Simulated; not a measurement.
LiNbO₃ in space group R3c (No. 161; Li on 6a, Nb on 6a, O on 18b) at seven volumes, DFT-PBE with PAW potentials, shape and atoms relaxed at each. One row is withheld.

```
V (Å³/atom)  P (GPa)  gap on the k-mesh (eV)
-----------  -------  ----------------------
9.915          12.39                    3.63
10.242          7.56                    3.60
10.569          3.43                    3.57
10.896          0.01                    3.56
11.223             ?                       ?
11.550         -4.86                    3.52
11.876         -6.21                    3.51
```

Q: Fit the shown pressures and predict the withheld one.

A: P = (3/2)B₀(x^(7/2) − x^(5/2))[1 + (3/4)(B′ − 4)(x − 1)] with x = (V₀/V)^(2/3). Least squares on the six rows gives V₀ = 10.905 Å³/atom, B₀ = 97.5 GPa, B′ = 6.27. At V = 11.223, x = 0.9810 and P = -2.56 GPa. The run itself gave -2.74 GPa.

Q: Do the same for the gap.

A: A parabola in y = ln(V/V₀) gives E_g = 3.55 + (-0.6)y + (2)y² eV; at y = 0.0287 that is 3.54 eV. The run gave 3.53 eV.

The cell was relaxed with PBE under the symmetry of its start. No spin polarisation was allowed. Scalar-relativistic: spin–orbit coupling is off unless named, which matters more the heavier the elements.

Potentials: the later of the program's two PAW sets.
